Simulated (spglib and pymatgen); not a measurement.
```
CELL_PARAMETERS angstrom
      2.82510     0.00000     0.00000
     -1.41255     2.44661     0.00000
      0.00000     0.00000    12.60137
ATOMIC_POSITIONS crystal
  Al 0.66667 0.33333 0.25000
  Al 0.33333 0.66667 0.75000
  Cr 0.33333 0.66667 0.41494
  Cr 0.66667 0.33333 0.58506
  Cr 0.66667 0.33333 0.91494
  Cr 0.33333 0.66667 0.08506
  C  0.00000 0.00000 0.50000
  C  0.00000 0.00000 0.00000
```

**Question.** Compute the reciprocal basis b1, b2, b3 (a_i·b_j = 2π δ_ij).

**Answer.** rows in 1/Å:
```
2.2241  1.2841  0.0000
0.0000  2.5681  0.0000
0.0000  0.0000  0.4986
```

Zone volume 2.848 Å⁻³.

**Question.** Reduce the Γ-centred 13×13×3 Monkhorst–Pack mesh by symmetry and time reversal: how many points are left?

**Answer.** 42 of 507.

**Question.** Give a standard band path and its points in this reciprocal basis.

**Answer.** This is not unique; one that fits is the path of Hinuma et al. (seekpath, lattice type hP2): Γ–M, M–K, K–Γ, Γ–A, A–L, L–H, H–A, L–M, H–K.

```json
[
 {"point": "Γ", "k1": "0.0000", "k2": "0.0000", "k3": "0.0000"},
 {"point": "M", "k1": "0.5000", "k2": "0.0000", "k3": "0.0000"},
 {"point": "K", "k1": "0.3333", "k2": "0.3333", "k3": "0.0000"},
 {"point": "A", "k1": "0.0000", "k2": "0.0000", "k3": "0.5000"},
 {"point": "L", "k1": "0.5000", "k2": "0.0000", "k3": "0.5000"},
 {"point": "H", "k1": "0.3333", "k2": "0.3333", "k3": "0.5000"}
]
```

Coordinates from mp-9956 of the Materials Project (computed, not measured). By spglib and pymatgen, symprec 0.01 Å.
